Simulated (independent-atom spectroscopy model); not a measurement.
## X-ray reflectivity of GaAs / InP

Calculated: specular X-ray reflectivity by Parratt recursion with Névot-Croce roughness and Henke factors; no beam divergence or background; θ is the grazing angle of incidence, not 2θ. Photon energy 17479.3 eV; layers from the top.

```csv
layer,density (g/cm³),thickness (nm),roughness of its top (nm)
GaAs,4.9,1.62,0.21
InP,4.81,substrate,0.52
```

| θ (°) | log₁₀ R |
| --- | --- |
| 0.1 | -0.03 |
| 0.15 | -0.78 |
| 0.2 | -1.63 |
| 0.25 | -2.12 |
| 0.3 | -2.49 |
| 0.35 | -2.78 |
| 0.4 | -3.02 |
| 0.45 | -3.23 |
| 0.5 | -3.42 |
| 0.55 | -3.60 |
| 0.6 | -3.76 |
| 0.65 | -3.91 |
| 0.7 | -4.05 |
| 0.75 | -4.19 |
| 0.8 | -4.32 |
| 0.85 | -4.44 |
| 0.9 | -4.56 |
| 0.95 | -4.68 |
| 1 | -4.79 |
| 1.05 | -4.90 |
| 1.1 | -5.00 |
| 1.15 | -5.11 |
| 1.2 | -5.20 |
| 1.25 | -5.30 |
| 1.3 | -5.39 |
| 1.35 | -5.48 |
| 1.4 | -5.57 |
| 1.45 | -5.65 |
| 1.5 | -5.74 |
| 1.55 | -5.82 |
| 1.6 | -5.91 |
| 1.65 | -5.99 |
| 1.7 | -6.07 |
| 1.75 | -6.15 |
| 1.8 | -6.23 |
| 1.85 | -6.31 |
| 1.9 | -6.40 |
| 1.95 | -6.48 |
| 2 | -6.56 |
| 2.05 | -6.64 |

The reflectivity stays below one half from 0.15° on. Away from its ends the grid shows no minima deeper than 0.02 in log₁₀ R, and log₁₀ R is -6.6 at 2.05°.
